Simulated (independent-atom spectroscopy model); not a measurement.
X-ray reflectivity of HfO₂ / InP

Model calculation of the specular X-ray reflectivity by Parratt recursion with Névot-Croce roughness and Henke factors; no beam divergence or background; θ is the grazing angle of incidence, not 2θ. Photon energy 8047.8 eV; layers from the top.

```
layer  density (g/cm³)  thickness (nm)  roughness of its top (nm)
 HfO₂             9.14            47.4                       0.83
  InP             4.81       substrate                        0.8
```

```
θ (°)  log₁₀ R
 0.07    -0.01
 0.09    -0.01
 0.11    -0.02
 0.13    -0.02
 0.15    -0.02
 0.17    -0.03
 0.19    -0.03
 0.21    -0.04
 0.23    -0.04
 0.25    -0.05
 0.27    -0.06
 0.29    -0.07
 0.31    -0.08
 0.33    -0.10
 0.35    -0.12
 0.37    -0.18
 0.39    -0.37
 0.41    -0.60
 0.43    -0.95
 0.45    -0.94
 0.47    -1.28
 0.49    -1.33
 0.51    -1.31
 0.53    -1.71
 0.55    -1.71
 0.57    -1.60
 0.59    -1.89
 0.61    -2.17
 0.63    -1.92
 0.65    -1.97
 0.67    -2.37
 0.69    -2.43
 0.71    -2.19
 0.73    -2.30
 0.75    -2.72
 0.77    -2.71
 0.79    -2.47
 0.81    -2.57
 0.83    -2.99
 0.85    -3.03
 0.87    -2.75
 0.89    -2.80
 0.91    -3.19
 0.93    -3.37
 0.95    -3.05
 0.97    -3.02
 0.99    -3.33
 1.01    -3.70
 1.03    -3.38
 1.05    -3.25
 1.07    -3.46
 1.09    -3.93
 1.11    -3.77
 1.13    -3.52
 1.15    -3.60
 1.17    -4.02
 1.19    -4.19
 1.21    -3.83
 1.23    -3.78
 1.25    -4.08
```

The reflectivity stays below one half from 0.39° on. Away from its ends the grid shows 9 minima deeper than 0.02 in log₁₀ R, and log₁₀ R is -4.1 at 1.25°.
